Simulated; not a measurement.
Hf3Ge2 (space group P4/mbm)

```
Hf3Ge2
1.0
    7.01839     0.00000     0.00000
    0.00000     7.01839     0.00000
    0.00000     0.00000     3.61463
Hf Ge
6 4
Direct
  0.00000   0.00000   0.00000
  0.50000   0.50000   0.00000
  0.17092   0.67092   0.50000
  0.82908   0.32908   0.50000
  0.32908   0.17092   0.50000
  0.67092   0.82908   0.50000
  0.63007   0.13007   0.00000
  0.36993   0.86993   0.00000
  0.86993   0.63007   0.00000
  0.13007   0.36993   0.00000
```

The slice is a (010) plane (indices of the conventional cell) through the point (0.171, 0.671, 0.500) (fractional), spanned by u = [001] and v = [100] in vectors of this cell: u (3.61 Å) and v (7.02 Å, at 90° to u). It covers one period; positions are fractions (u, v).

The numbers are results of LDA (plane waves to 420 eV, PAW, scalar-relativistic), not measurements. k mesh 7×7×13. Near the nuclei the fields are pseudised (PAW); where an atom keeps semicore shells as valence, they peak there. Hf3Ge2 is run without spin polarisation. Hf3Ge2 was relaxed with its symmetry unable to fall. Spin-orbit coupling is left out, though Hf is heavy. This structure of Hf3Ge2 comes from the Materials Project and wasn't matched to a measured cell, so whether it has been observed is unchecked.

Three fields on this plane, each scaled to ten steps between its own extremes (0 low, 9 high; the total valence density on a logarithmic scale, the potential cut 8 eV below its top; x marks points blanked near nuclei; v = 0 in the bottom row):

Map A
```
|xxxx16861xxx|
|xxx0378730xx|
|xx014555410x|
|002320x02320|
|6652xxxxx256|
|8860xxxxx068|
|885xxxxxxx58|
|775xxxxxxx57|
|5540xxxxx045|
|12330xxx0332|
|002454345420|
|002566666520|
|002566666520|
|234554445543|
|666542124566|
|887631013678|
|998741014789|
|998753235789|
|677765456777|
|003566666530|
|xx015777510x|
|xxx0378730xx|
|xxxx16861xxx|
|xxxx06860xxx|
```

Map B
```
|xxxx02420xxx|
|xxx1146411xx|
|xx215898512x|
|001698x89610|
|0279xxxxx972|
|3598xxxxx895|
|359xxxxxxx95|
|248xxxxxxx84|
|0168xxxxx861|
|00388xxx8830|
|001599999510|
|101378887310|
|101344444310|
|112332123321|
|334321012343|
|666410001466|
|987521012578|
|887642224678|
|235666566653|
|001478887410|
|xx214898412x|
|xxx1168611xx|
|xxxx03530xxx|
|xxxx01410xxx|
```

Map C
```
|xxxx30003xxx|
|xxx9321239xx|
|xx954444459x|
|544568x86544|
|0136xxxxx631|
|0148xxxxx841|
|014xxxxxxx41|
|014xxxxxxx41|
|1147xxxxx741|
|33468xxx8643|
|654456765445|
|764333433346|
|653222222235|
|332222322223|
|111224442211|
|001235553210|
|001235553210|
|001234543210|
|111234443211|
|543334443334|
|xx943333349x|
|xxx9322239xx|
|xxxx41114xxx|
|xxxx40004xxx|
```

Q: Assign the maps to these fields: electron localisation function (ELF); valence electron density; electrostatic potential energy of an electron, from the cell's mean.

A: A is the electrostatic potential energy of an electron, from the cell's mean; B is the electron localisation function (ELF); C is the valence electron density.
